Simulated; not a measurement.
**Putting H into HfZn2**

Computed with DFT PBE, scalar-relativistic, plane waves, PAW.

Cutoff 420 eV; k points 8×8×8 on the computed 6-atom cell (Γ-centred); Gaussian smearing, width 0.10 eV; no spin polarisation for the host; each changed cell takes a mesh and smearing chosen by its own gap and starts from the host's moments or customary ones, or runs without spin. Cells and atoms are relaxed to the nearest stationary point that keeps the symmetry of their start (forces under 0.02 to 0.04 eV/Å, stress under 0.1 to 0.2 GPa); energies are at zero smearing, without zero-point or thermal terms.

Relaxed host (gap on the mesh 0 eV):

```yaml
crystal:
  lattice:
    - [0.00000, 3.67461, 3.67461]
    - [3.67461, 0.00000, 3.67461]
    - [3.67461, 3.67461, 0.00000]
  atoms:
    - { symbol: Hf, position: [0.00000, 0.00000, 0.00000] }
    - { symbol: Hf, position: [0.25000, 0.25000, 0.25000] }
    - { symbol: Zn, position: [0.62500, 0.62500, 0.62500] }
    - { symbol: Zn, position: [0.12500, 0.62500, 0.62500] }
    - { symbol: Zn, position: [0.62500, 0.62500, 0.12500] }
    - { symbol: Zn, position: [0.62500, 0.12500, 0.62500] }
```

Cases: (1) 1 H in a 1×1×1 repeat of the cell, at (0.833 0.833 0.833) in fractions of that repeat, 1.59 Å from the nearest atom of the relaxed host; (2) 2 H in a 1×1×1 repeat of the cell, at (0.500 0.500 0.500), (0.750 0.750 0.750) in fractions of that repeat, 1.59 Å from the nearest atom of the relaxed host; (3) 1 H in a 1×1×1 repeat of the cell, at (0.500 0.500 0.500) in fractions of that repeat, 1.59 Å from the nearest atom of the relaxed host; (4) 1 H in a 1×1×1 repeat of the cell, at (0.278 0.278 0.722) in fractions of that repeat, 1.48 Å from the nearest atom of the relaxed host.

The table gives the energy per H taken from half an H2 molecule (negative: uptake is favourable), the swelling and the final surroundings.

| case | formula | energy per H (eV) | ΔV (%) | principal strains (%) | nearest host atoms of the first H |
| --- | --- | --- | --- | --- | --- |
| 1 | Hf2Zn4H | 0.70 | +3.9 | +1.4 +1.4 +1.0 | 4 (HfZn) from 1.81 Å |
| 2 | HfZn2H | 1.93 | +13.7 | +4.4 +4.4 +4.4 | 4 (Zn) from 1.66 Å |
| 3 | Hf2Zn4H | 1.63 | +6.4 | +2.1 +2.1 +2.1 | 4 (Zn) from 1.70 Å |
| 4 | Hf2Zn4H | 0.27 | +3.4 | +2.8 +2.1 -1.6 | 3 (HfZn) from 1.78 Å |

Each ion keeps what symmetry its start has, so a lower place off a symmetric site can be missed, above all for H.

Relaxed structure of case 4, the lowest per ion:

Space group Imm2 (No. 44). a = 5.115 Å, b = 5.343 Å, c = 7.506 Å, α = 90.00°, β = 90.00°, γ = 90.00°
```tsv
atom	site	symmetry	x	y	z
Hf	2a	mm2	0.0000	0.0000	0.9896
Hf	2b	mm2	0.5000	0.0000	0.2542
Zn	4c	.m.	0.2516	0.0000	0.6256
Zn	4d	m..	0.0000	0.7311	0.3909
H	2a	mm2	0.0000	0.0000	0.2510
```

Spin-orbit coupling is left out.

Cost: 5 runs of about 11 core-minutes in all, on Arm Neoverse V1 (shared hosts).